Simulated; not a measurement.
Data:

CdTe:
```
CdTe
1.0
    0.00000     2.99881     2.99881
    2.99881     0.00000     2.99881
    2.99881     2.99881     0.00000
Cd Te
1 1
Cartesian
  0.00000   0.00000   0.00000
  2.99881   2.99881   2.99881
```

This is the PBEsol-relaxed structure.

Question: All from DFT-PBEsol with PAW potentials, unless another level is named. Estimate the electronic character.

Answer: metallic (no gap).

Question: What about the density of states at the Fermi level?

Answer: 0.58 states/eV per atom (mean over ±0.08 eV).

Question: And the formation energy from the elements (no fitted shifts)?

Answer: -0.26 eV/atom.

Question: Predict the gap with spin–orbit coupling.

Answer: none (metallic).

Space group Fm-3m (rock salt). This is a known high-pressure phase of the composition, computed here at zero pressure and temperature. The cell was relaxed with PBEsol under the symmetry of its start; whether a distortion lowers the energy is not shown. The references are the lowest solids computed at this level, not always the standard phases. Scalar-relativistic: spin–orbit coupling is off unless named, which matters more the heavier the elements.

Potentials: the earlier of the program's two PAW sets. The files were generated under PBE; for other functionals the program regenerates the frozen cores, and for LDA and PBEsol the local potential too.
